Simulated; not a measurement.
CaTiO3: computed property card

CaTiO$_{3}$:
Space group Pm-3m (No. 221); a = b = c = 3.842 Å, α = β = γ = 90.00°

| atom | site | symmetry | x | y | z |
|---|---|---|---|---|---|
| Ca | 1a | m-3m | 0.0000 | 0.0000 | 0.0000 |
| Ti | 1b | m-3m | 0.5000 | 0.5000 | 0.5000 |
| O | 3c | 4/mm.m | 0.0000 | 0.5000 | 0.5000 |

Space group Pm-3m (No. 221), cubic perovskite; conventional cell a = b = c = 3.8424 Å, α = β = γ = 90.00°.

Method: DFT-HSE06 with PAW potentials. Geometry: relaxed at this level of theory. Other levels are named where they apply.

Cell and energy:

```json
{
  "volume_per_atom": "11.35 Å³",
  "density": "3.98 g/cm³"
}
```

Electronic structure:

```json
{
  "band_gap": "3.42 eV (indirect)",
  "valence_band_maximum": "at R",
  "conduction_band_minimum": "at Γ",
  "smallest_direct_gap_on_the_standard_path": "3.93 eV"
}
```

Mechanics:

```json
{
  "Bulk modulus (Birch–Murnaghan fit)": "199 GPa",
  "Pressure derivative B′": "4.2"
}
```

Charges:

```json
{
  "bader_charges": "Ca +1.66, Ti +2.43, O -1.36 e"
}
```

The cell is a constructed one: a structure type filled with these elements; the Crystallography Open Database files this formula in space group No. 221, but the cells were not matched. Whether it is the stable phase at ambient conditions was not checked. Symmetry was held in the HSE06 relaxation; whether a distortion lowers the energy is not shown. No spin polarisation was allowed. The hybrid was solved on a coarse mesh, the path and, where they were found, the r²SCAN edge points; its band edges are the extreme levels among these.

Potentials: the later of the program's two PAW sets.
